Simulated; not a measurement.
## Cd started on a Sr site and Cd started on a Sr site, 5.50 Å apart on the ideal sites in cubic perovskite SrTiO3, 40 atoms, charge 0

All numbers come from an electronic-structure code (PAW, plane waves, no spin–orbit coupling) at the single k point (¼, ¼, ¼) without its symmetry partners. The atoms were relaxed with PBEsol in a fixed cell; other functionals are single points on those atoms unless said otherwise. The valence top and gap of the host come from its small cell on a dense mesh, with the band extrema sought between the mesh points, lined up by the mean potential, PBEsol gap 1.85 eV, r²SCAN gap 2.29 eV.

Relaxed structure:

```
Sr Cd Ti O
1.0
     7.78282    0.00000    0.00000
     0.00000    7.78282    0.00000
     0.00000    0.00000    7.78282
Sr Cd Ti O
6 2 8 24
Direct
  0.99312 0.98991 0.99571
  0.99613 0.48752 0.99806
  0.99932 0.50401 0.49733
  0.49614 0.98744 0.99806
  0.49930 0.00394 0.49733
  0.49326 0.48993 0.99581
  0.99446 0.00678 0.49386
  0.49428 0.50652 0.49478
  0.24250 0.24147 0.24469
  0.24014 0.24159 0.74354
  0.24407 0.74468 0.24590
  0.24579 0.74470 0.74088
  0.74395 0.24470 0.24609
  0.74585 0.24461 0.74100
  0.74255 0.74136 0.24468
  0.74015 0.74165 0.74343
  0.28717 0.24780 0.00314
  0.20719 0.23920 0.50228
  0.21795 0.75548 0.00299
  0.30017 0.73083 0.50203
  0.71800 0.25542 0.00318
  0.80027 0.23078 0.50217
  0.78707 0.74778 0.00302
  0.70717 0.73905 0.50215
  0.00314 0.23123 0.21528
  0.00388 0.23276 0.78864
  0.00477 0.78950 0.29801
  0.00609 0.79021 0.70412
  0.50488 0.28957 0.29838
  0.50616 0.29011 0.70437
  0.50308 0.73133 0.21510
  0.50386 0.73270 0.78842
  0.28234 0.00284 0.25350
  0.28382 0.00323 0.75037
  0.22401 0.50321 0.24610
  0.22427 0.50352 0.75819
  0.72405 0.00319 0.24624
  0.72418 0.00348 0.75831
  0.78239 0.50280 0.25340
  0.78378 0.50321 0.75038
```

Chemical potentials μ are those of reference phases of the elements at zero temperature by the same functional (the usual solids, diamond for C, grey Sn, and the molecules H2, N2, O2, F2, Cl2, Br2 and S8).

```csv
functional,E(defect) − E(host) − Σ nμ + q·E_VBM (eV),monopole (eV),alignment (eV),formation energy at E_F = VBM (eV),moment (μB),"wall time, shared host"
PBEsol,9.96,0.00,0.00,9.96,0 (no spin),73 s on NVIDIA H100 (relaxation)
r²SCAN,10.00,0.00,0.00,10.00,0 (no spin),43 s on 2 threads of EPYC 7R13
```

r²SCAN one-electron levels near the gap (the ten most localised at most), from the host's valence top:

| level (eV) | spin | filling | atoms sharing it | element of the atom with most weight |
| --- | --- | --- | --- | --- |
| 2.36 | both | 0.00 | 13.5 | spread |
| 2.44 | both | 0.00 | 12.6 | spread |
| 2.49 | both | 0.00 | 12.4 | spread |
| 2.52 | both | 0.00 | 12.7 | spread |
| 2.53 | both | 0.00 | 12.5 | spread |
| 2.59 | both | 0.00 | 11.1 | Ti |

All elements are taken at their own reference at once; growth conditions shift these energies, within the limits that competing phases set.

The ideal cubic host may itself distort, and that gain is in these energies.

One k point and a cell of this size can leave errors of several tenths of an eV in such numbers.
